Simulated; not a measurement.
Ag:
```xyz
1
Lattice="2.7468 0.0000 0.0000 -1.3734 2.3788 0.0000 0.0000 0.0000 26.0000" Properties=species:S:1:pos:R:3 pbc="T T F"
Ag     0.0000     0.0000    13.0000
```
The layer is periodic in x and y and isolated along z.

In-plane strain on the r²SCAN+D4-relaxed layer, atoms relaxed; plane-wave PAW r²SCAN+D4. Strained cells keep their symmetry and size, so buckling under compression is not allowed; words on stability below refer to the unstrained layer.

```tsv
strain x / y (%)	ΔE (meV/atom)	tension xx (N/m)	tension yy (N/m)	work function (eV)
-4 / -4	70.1	-4.88	-4.88	4.49
-2 / -2	16.0	-2.09	-2.09	4.54
-1 / 0	…	…	…	…
0 / 0	0.0	-0.01	-0.01	4.57
1 / 0	1.2	0.60	0.24	4.57
2 / 2	13.2	1.53	1.53	4.59
4 / 4	…	…	…	…
```

Problem. Complete the blanks.

Solution. 
- -1 / 0, ΔE (meV/atom): 1.4
- -1 / 0, tension xx (N/m): -0.68
- -1 / 0, tension yy (N/m): -0.27
- -1 / 0, work function (eV): 4.56
- 4 / 4, ΔE (meV/atom): 48.7
- 4 / 4, tension xx (N/m): 2.63
- 4 / 4, tension yy (N/m): 2.63
- 4 / 4, work function (eV): 4.60

Space group P6/mmm (flat triangular-type). The layer was typed in or built on a layer type; whether it exists free-standing was not checked. It is flat by the symmetry kept. The cell was relaxed with r²SCAN+D4 under the symmetry of its start; whether a distortion lowers the energy is not shown. No spin polarisation was allowed. The pairwise dispersion correction was not fitted to metals.

Potentials: the later of the program's two PAW sets.
